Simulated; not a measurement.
MnAu:
```xyz
4
Lattice="3.2978 0.0000 0.0000 0.0000 3.2978 0.0000 0.0000 0.0000 6.0454" Properties=species:S:1:pos:R:3 pbc="T T T"
Mn     1.6489     1.6489     0.0000
Au     0.0000     0.0000     4.5340
Mn     1.6489     1.6489     3.0227
Au     0.0000     0.0000     1.5113
```
The run started spin-polarised and ended antiferromagnetic, with ferromagnetic Mn layers alternating in spin along c.

Relaxed with r²SCAN. Special points in fractions of this cell's reciprocal vectors: Γ (0.000, 0.000, 0.000); X (0.000, 0.500, 0.000); M (0.500, 0.500, 0.000); Z (0.000, 0.000, 0.500); R (0.000, 0.500, 0.500); A (0.500, 0.500, 0.500).

### Question
List the band energies nearest the Fermi level at these points for r²SCAN (plane waves, PAW).

### Answer
In eV from the Fermi level; about four levels below and three above (degenerate sets whole), none deeper than 8.9 eV; points with the same levels are listed once.

```json
[
 {"k": "Γ ↑", "below": "-3.18 -3.18 -2.75 -2.59 -1.70", "above": "1.16 1.69 1.69"},
 {"k": "X ↑", "below": "-2.64 -0.90 -0.86 -0.36", "above": "1.33 1.69 2.22"},
 {"k": "M ↑", "below": "-3.12 -1.91 -1.43 -1.43", "above": "0.78 0.78 1.91"},
 {"k": "Z ↑", "below": "-3.30 -3.30 -3.17 -2.68", "above": "0.89 1.16 1.38 1.38"},
 {"k": "R ↑", "below": "-2.61 -2.55 -2.13 -1.78", "above": "1.19 1.24 1.71"},
 {"k": "A ↑", "below": "-3.12 -2.00 -1.26 -1.26", "above": "1.65 1.84 2.04 2.04"}
]
```

Space group P4/mmm. The axis ratio of the chemical cell (half this cell along c) is c/a = 0.92, against 1 in the cubic CsCl-type start: the layered spin order allows a tetragonal distortion, whose size may depend on the functional. The cell keeps a stress of up to 0.2 GPa. The r²SCAN relaxation kept the symmetry of its start, as lowered by the spin order; its stability against distortions is not shown here. Spin order of the final state: antiferromagnetic, chosen from 4 collinear starts compared on coarse meshes (ties went to the first, and starts can fall back to one state), not a proven ground state. Other orbital occupations within this spin state were not tried. For itinerant 3d metals, meta-GGAs of the SCAN family and hybrids are commonly reported to give too large moments. Point labels and valley counts follow the cell and symmetry of the run, lower than the named group. Spin–orbit coupling is left out wherever it is not named.

Potentials: the later of the program's two PAW sets.
